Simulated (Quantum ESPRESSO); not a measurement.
**SiO₂ (P6₃22) under strain**

```xyz
12
Lattice="5.0691 0.0000 0.0000 -2.5345 4.3899 0.0000 0.0000 0.0000 8.5585" Properties=species:S:1:pos:R:3 pbc="T T T"
Si     2.5345     1.4633     8.0204
Si     0.0000     2.9266     3.7412
Si     2.5345     1.4633     4.8173
Si     0.0000     2.9266     0.5381
O     -1.0677     1.8493     0.0000
O      2.9337     0.0000     4.2792
O      1.4668     2.5406     0.0000
O     -1.4668     2.5406     4.2792
O      2.1354     0.0000     0.0000
O      1.0677     1.8493     4.2792
O      2.5345     1.4633     6.4189
O      0.0000     2.9266     2.1396
```
Geometry: a computed entry of the Materials Project; it was not checked against measured cells. It is SiO2 in P6₃22; whether this form has been observed was not checked. Stability against distortions was not tested. Forces on the atoms reach 0.14 eV/Å at this level.

Isotropic strain: all lattice vectors are scaled together, so the volume changes by about three times as much; fractional positions kept.

Method: field gradients by a PBE PAW density (pw.x of a modified build of Quantum ESPRESSO, JTH datasets) with the all-electron reconstruction of Petrilli and co-workers, 22.5 Ha, k-mesh 5×5×3 through Γ. Values are those of the named site's first atom. Cores are frozen. Against all-electron runs on small test molecules, this scheme's |Vzz| missed by −6 % on Si, −2 to +6 % on O. Static lattice: thermal averaging is not included.

```
lattice scale factor  Vzz O1 (a.u.)  Vzz O2 (a.u.)
--------------------  -------------  -------------
0.98                          0.845          0.892
1                             0.961          1.017
1.02                          1.072          1.138
```
